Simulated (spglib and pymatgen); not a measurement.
## CdI₂: a form to analyse

```yaml
crystal:
  lattice:
    - [4.28935, 0.00000, 0.00000]
    - [-2.14467, 3.71469, 0.00000]
    - [0.00000, 0.00000, 36.37279]
  atoms:
    - { symbol: Cd, position: [0.66667, 0.33333, 0.80015] }
    - { symbol: Cd, position: [0.33333, 0.66667, 0.19985] }
    - { symbol: Cd, position: [0.00000, 0.00000, 0.40006] }
    - { symbol: Cd, position: [0.00000, 0.00000, 0.59994] }
    - { symbol: Cd, position: [0.00000, 0.00000, 0.00000] }
    - { symbol: I, position: [0.66667, 0.33333, 0.95268] }
    - { symbol: I, position: [0.33333, 0.66667, 0.04732] }
    - { symbol: I, position: [0.66667, 0.33333, 0.15256] }
    - { symbol: I, position: [0.33333, 0.66667, 0.84744] }
    - { symbol: I, position: [0.33333, 0.66667, 0.44731] }
    - { symbol: I, position: [0.66667, 0.33333, 0.55269] }
    - { symbol: I, position: [0.66667, 0.33333, 0.35268] }
    - { symbol: I, position: [0.33333, 0.66667, 0.64732] }
    - { symbol: I, position: [0.00000, 0.00000, 0.75280] }
    - { symbol: I, position: [0.00000, 0.00000, 0.24720] }
```

Problem. Write the same structure as an XYZ file.

Solution. 
```xyz
15
Lattice="4.2893 0.0000 0.0000 -2.1447 3.7147 0.0000 0.0000 0.0000 36.3728" Properties=species:S:1:pos:R:3 pbc="T T T"
Cd     2.1447     1.2382    29.1037
Cd     0.0000     2.4765     7.2691
Cd     0.0000     0.0000    14.5513
Cd     0.0000     0.0000    21.8215
Cd     0.0000     0.0000     0.0000
I      2.1447     1.2382    34.6516
I      0.0000     2.4765     1.7212
I      2.1447     1.2382     5.5490
I      0.0000     2.4765    30.8238
I      0.0000     2.4765    16.2699
I      2.1447     1.2382    20.1029
I      2.1447     1.2382    12.8280
I      0.0000     2.4765    23.5448
I      0.0000     0.0000    27.3814
I      0.0000     0.0000     8.9914
```

Structure: Materials Project mp-567359, relaxed with DFT. Worked out with spglib and pymatgen to 0.01 Å.
